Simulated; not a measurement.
FGe:
```
FGe
1.0
    4.28452     0.00000     0.00000
   -2.14226     3.71050     0.00000
    0.00000     0.00000    35.00000
Ge F
2 2
Cartesian
  0.00000   2.47367  17.20731
  2.14226   1.23683  17.79269
  0.00000   2.47367  15.43595
  2.14226   1.23683  19.56405
```
Free-standing layer in the xy plane with vacuum along z and no interaction between images.

Relaxed with PBE.

Question: Decompose the optical modes at Γ and say which are infrared and Raman allowed.

Answer: Point group -3m: 2A1g + A2u + 2Eg + Eu. Infrared: A2u, Eu. Raman: A1g, Eg.

Question: Assign frequencies (DFPT, the unnamed program at the PBE level (PAW)).

Answer: Eu 81, Eg 116, A1g 170, Eg 283, A1g 649, A2u 667 cm⁻¹.

Space group P-3m1 (capped honeycomb (chair)-type). The layer was typed in or built on a layer type; whether it exists free-standing was not checked. Symmetry was held in the PBE relaxation; whether a distortion lowers the energy is not shown. The phonon frequencies hold no LO–TO term and can depend on the k-mesh (18×18×1 here) and smearing (Fermi–Dirac, 0.1 eV here).

Potentials: the later of the program's two PAW sets.
